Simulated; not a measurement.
Relaxed TaN (rock salt):

```
CELL_PARAMETERS angstrom
      0.00000     4.41610     4.41610
      2.20805     2.20805     4.41610
      2.20805     2.20805     0.00000
ATOMIC_POSITIONS crystal
  N  0.00000 0.00000 0.00000
  N  0.50000 0.00000 0.00000
  Ta 0.00000 0.50000 0.50000
  Ta 0.50000 0.50000 0.50000
```

The atoms are displaced by Q × the pattern below (from a DFPT mode at X = (0.5, 0.5, 0.0), largest move 1; Q in Å), at fixed cell. It is one choice among 2 degenerate patterns. (q is in reciprocal vectors of the primitive cell; the cell shown is doubled to hold the pattern.)

| atom | x | y | z |
|---|---|---|---|
| N1 | 0.000 | 1.000 | 0.000 |
| N2 | 0.000 | -1.000 | 0.000 |
| Ta3 | 0.000 | -0.882 | 0.000 |
| Ta4 | 0.000 | 0.882 | 0.000 |

The numbers are results of PBE (plane waves to 420 eV, PAW, scalar-relativistic), not measurements. k mesh 18×18×18 (Γ-centred), Fermi-Dirac smearing 0.05 eV. E stands for the smeared free energy. With partly filled bands, energies and forces of such displacements shift with the k mesh and the smearing. Spin-orbit coupling is left out, though Ta is heavy. TaN is run without spin polarisation. TaN was relaxed with its symmetry unable to fall. The PAW data are the program's earlier set. This is a high-temperature form of TaN. The zero of ΔE is the undisplaced structure. The last digit holds for this mesh only.

```tsv
Q (Å)	ΔE (meV/cell)
-0.2750	226.7
-0.2292	59.0
-0.1833	-28.9
-0.1375	withheld
-0.0917	-36.1
-0.0458	-8.7
0.0000	0.0
0.0458	-8.7
0.0917	-36.1
0.1375	withheld
0.1833	-28.9
0.2292	59.0
0.2750	226.7
```

### Question
Fit an even polynomial form (powers 2, 4, 6) to the given rows and predict ΔE at Q = -0.1375.

### Answer
Least squares on the 11 given rows: ΔE = (-5442)·Q² + (155600)·Q⁴ + (-582300)·Q⁶, in meV/cell with Q in Å; root-mean-square residual 0.98 meV/cell. At -0.1375 the fit gives -51.2 meV/cell; the calculation gives -53.5 meV/cell, so the interpolation is off by 2.3 (+4.3 %). The quadratic term alone would give -102.9 meV/cell: it is negative, as the undisplaced cell is unstable along this move.

(A displaced cell: forces are minus the slopes of the energy, force constants its curvatures, and phonons follow from these.)
